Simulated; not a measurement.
GaN in space group P4_2/mnm (No. 136; Ga on 4g, N on 4f), plane-wave PAW PBEsol, all energies at zero smearing, with the estimated change up to a 700 eV cutoff added, with one set of potentials and settings (totals compare only within such a set). Cell of 8 atoms (4 Ga, 4 N): -16490.963 eV.

```
element             reference phase  E (eV/atom)
-------  --------------------------  -----------
Ga        Cmce, 4 atoms in the cell   -3743.2031
N        P2_13, 8 atoms in the cell    -378.4882
```

Formation energy per atom, worked out: (-16490.963 − 4×(-3743.2031) − 4×(-378.4882))/8 = -0.525 eV/atom (-51 kJ per mol of atoms), at 0 K, without zero-point energy or fitted corrections.

The start of the workflow was typed in or built on a structure type; neither database checked (COD, Materials Project) lists it. It is not the phase usual at ambient conditions (space group No. 186, 216). Symmetry was held in the PBEsol relaxation; phonons on a q-mesh show no instability. The references are the lowest solids computed at this level, not always the standard phases (solids in place of the gases).

Potentials: the later of the program's two PAW sets.
